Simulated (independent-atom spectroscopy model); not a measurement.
Model calculation of the refractive index n = 1 − δ + i β from Henke atomic scattering factors, independent atoms; the tables cover 30 eV to 30 keV.

The intended calculation: LiCaPb, density 5.468 g/cm³, photon energy 929.7 eV.

Task: This was typed. What does the program do?

```yaml
formula: LiCaPb
density: 5.468   # g/cm3
photon_energy: 100000   # eV
```

Result: It refuses the input: photon energy outside the tables. The typed 100000 eV is above 30 keV. The sound input gives δ = 7.371e-04 and β = 3.567e-04.
